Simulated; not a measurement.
AlN (wurtzite), relaxed and computed with several functionals (plane waves, PAW). Much of their spread follows the volume that each gives.

```csv
functional,V (Å³/atom),B₀ by P(V) fit (GPa)
HSE06,10.37,?
r²SCAN,10.40,210
LDA,10.21,210
PBE,10.64,193
```

**Question.** Fit a straight line to ln B₀ against ln V and predict the withheld value.

**Answer.** Least squares on the 3 shown rows: ln B₀ = -2.11 × ln V + (10.263), with a scatter of 2 %. For HSE06 this gives 206. The run itself gave 212, above the line, as the r²SCAN row is too: volume alone doesn't set B₀, and three rows fix the line and its scatter only loosely.

All cells were relaxed under the symmetry of their starts (and spin orders); stability against distortions was not tested throughout.

Potentials: the earlier of the program's two PAW sets. The files were generated under PBE; for other functionals the program regenerates the frozen cores, and for LDA and PBEsol the local potential too.

The program is a plane-wave DFT code.
